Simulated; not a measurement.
The cell whose phonons are given is a generated cell of WC: the first start was made by placing the elements on the sites of a structure type, and the end was not matched to a known phase here, so it may be hypothetical. Known forms of WC include space group No. 187.

Phonons of a relaxed structure of WC by density-functional perturbation theory (low response-accuracy setting, no LO–TO term) at Γ and zone-boundary points with q components 0 or ½ of the primitive reciprocal vectors. These are r2SCAN (plane waves to 500 eV, PAW, scalar-relativistic) values and carry that method's errors. Γ-centred k-mesh 14×14×8, Fermi–Dirac smearing 0.05 eV. The values are rounded to 5 cm⁻¹; in metals and narrow-gap cells they move by 10 % and more with mesh and smearing.

```
WC
1.0
    2.90876     0.00000     0.00000
   -1.45438     2.51906     0.00000
    0.00000     0.00000     5.72730
W C
2 2
Cartesian
  0.00000   0.00000   0.00000
  0.00000   0.00000   2.86365
  1.45438   0.83969   1.43182
  0.00000   1.67938   4.29547
```

Space group P6₃/mmc (No. 194), NiAs type.

Problem. Are there soft modes? Where, and how strong?

Solution. No instability shows at these points (nothing beyond 15i cm⁻¹, the threshold used here). Other wavevectors were not sampled, so this does not prove stability.

Problem. Give the phonon wavenumbers.

Solution. 
```tsv
q	wavenumbers (cm⁻¹; i marks imaginary)
Γ	0 (×3), 165 (×2), 265, 415 (×2), 505, 555 (×2), 695
M (½, 0, 0)	140 (×2), 160, 170, 205, 235, 520, 540, 605, 620, 675, 710
A (0, 0, ½)	120 (×4), 190 (×2), 500 (×4), 615 (×2)
L (½, 0, ½)	155 (×2), 175 (×2), 200 (×2), 550 (×2), 615 (×2), 665 (×2)
```

No spin polarisation in the result.
